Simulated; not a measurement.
# How far is this InP from the hull?

The calculation used an electronic-structure code, DFT PBE, scalar-relativistic, plane waves, PAW. All cells share a 420 eV cutoff and Γ-centred k meshes spaced at most about 0.3 Å⁻¹ (about 0.25 or finer for metals, 2π included). No spin polarisation.

Formation energies are uncorrected and refer to the elements' standard structures at the same level. The references include black phosphorus.

These are static total energies at zero pressure. The reference form of P is held partly by dispersion forces, which this level lacks.

The competitors are the elements and 2 reference phases of this chemical system (from databases or known types: InP, InP3), relaxed at the same level; other known phases may be missing.

The candidate was reached from: random cell.

```
In P
1.0
     3.88918    0.00000    0.00000
     0.00000    3.88918    0.00000
     0.00000    0.00000    2.88124
In P
1 1
Cartesian
  1.9446 1.9446 1.4406
  0.0000 0.0000 1.4406
```

Task: Where does it stand against these competitors?

Result: Not the lowest form: another structure of the same formula lies lower. Its formation energy is 0.233 eV/atom. The lowest competing phase at this composition is this:

```
phase      space group             source  share of atoms  ΔE_f (eV/atom)
  InP  F-43m (No. 216)  Materials Project          1.0000          -0.245
```

The candidate lies 0.48 eV/atom above this phase. The candidate matches no cell in the subsets of the Crystallography Open Database and the Materials Project at hand. The margin is far too high for a likely synthesis.
